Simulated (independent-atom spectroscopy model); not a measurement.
Model calculation of the angle-resolved photoelectron peak ratio of a uniform film on a substrate, with effective attenuation lengths from TPP-2M inelastic mean free paths (nominal band gaps) corrected for elastic scattering by the single-scattering albedo, Dirac-Hartree-Slater cross sections, magic-angle geometry in the dipole approximation. Angles are from the surface normal. Film Si₃N₄ (3.03 g/cm³) on SiO₂ (2.2 g/cm³), photon energy 1486.7 eV, peaks N 1s (film) and O 1s (substrate).

Attenuation lengths: 2.30 nm for the film peak in the film, 2.06 nm for the substrate peak in the film and 2.59 nm in the substrate.

Question: The model is R = R∞·[1 − exp(−d/(L_f cos θ))]/exp(−d/(L_s cos θ)), with L_f and L_s the lengths of the film and substrate peaks in the film, and R∞ = 0.6441 the ratio of the two bulk signals. How thick is the film?

```tsv
emission angle (°)	film/substrate ratio
0	2.44
10	2.52
20	2.78
30	3.32
40	4.43
45	5.41
50	6.98
55	9.69
```

Answer: d = 3.3 nm. At normal emission 1 − exp(−d/L_f) = 0.763 and exp(−d/L_s) = 0.201, which gives R ≈ 2.44.
